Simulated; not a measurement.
Starting cell, Cu₃N (ReO3 type, space group Pm-3m):

```xyz
4
Lattice="3.8270 0.0000 0.0000 0.0000 3.8270 0.0000 0.0000 0.0000 3.8270" Properties=species:S:1:pos:R:3 pbc="T T T"
N      0.0000     0.0000     0.0000
Cu     1.9135     0.0000     0.0000
Cu     0.0000     0.0000     1.9135
Cu     0.0000     1.9135     0.0000
```

Scan: atom 4 (Cu, nearest neighbour N at 1.913 Å; its periodic images, 3.8 Å or more away, move with it) is displaced along Cartesian [111], direction (0.577, 0.577, 0.577) in Cartesian axes, by s. The other atoms stay.

These are PBE (plane waves to 420 eV, PAW, scalar-relativistic) values and carry that method's errors. k mesh 7×7×7 (Γ-centred), Fermi-Dirac smearing 0.05 eV. The energy includes the smearing's −TS. Cu3N is run without spin polarisation. Cu3N was relaxed with its symmetry unable to fall. The zero of ΔE is the undisplaced structure.

| s (Å) | ΔE (meV/cell) |
|---|---|
| -0.380 | 574 |
| -0.304 | 364 |
| -0.228 | 203 |
| -0.152 | 90 |
| -0.076 | 22 |
| 0.000 | 0 |
| 0.076 | 22 |
| 0.152 | 90 |
| 0.228 | 203 |
| 0.304 | 364 |
| 0.380 | 574 |

Problem. What force constant k = d²E/ds² at s = 0 does the table give?

Solution. 7.7 eV/Å². It is the second difference of the nearest points, corrected with the next pair.

Problem. With k = 7.71 eV/Å² from the forces, is the well harmonic out to s = 0.380 Å?

Solution. ½ks² = 557 meV/cell against the computed 574 meV/cell, so the well is close to harmonic there.

(For displaced atoms, the force is minus the slope of the energy, and its curvature is a force constant, which sets phonon frequencies.)
